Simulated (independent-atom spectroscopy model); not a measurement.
Model calculation of the angle-resolved photoelectron peak ratio of a uniform film on a substrate, with effective attenuation lengths from TPP-2M inelastic mean free paths (nominal band gaps) corrected for elastic scattering by the single-scattering albedo, Dirac-Hartree-Slater cross sections, magic-angle geometry in the dipole approximation. Angles are from the surface normal. Film WSe₂ (8.21 g/cm³) on SrTiO₃ (5.12 g/cm³), photon energy 9251.7 eV, peaks W 3p3/2 (film) and Ti 1s (substrate).

Attenuation lengths: 8.18 nm for the film peak in the film, 5.30 nm for the substrate peak in the film and 5.83 nm in the substrate.

**Question.** The model is R = R∞·[1 − exp(−d/(L_f cos θ))]/exp(−d/(L_s cos θ)), with L_f and L_s the lengths of the film and substrate peaks in the film, and R∞ = 1.086 the ratio of the two bulk signals. How thick is the film?

```
emission angle (°)  film/substrate ratio
                 0                 0.643
                10                 0.657
                20                 0.703
                30                 0.793
                40                 0.956
                45                  1.08
                50                  1.27
                55                  1.54
```

**Answer.** d = 3.2 nm. At normal emission 1 − exp(−d/L_f) = 0.324 and exp(−d/L_s) = 0.547, which gives R ≈ 0.643.
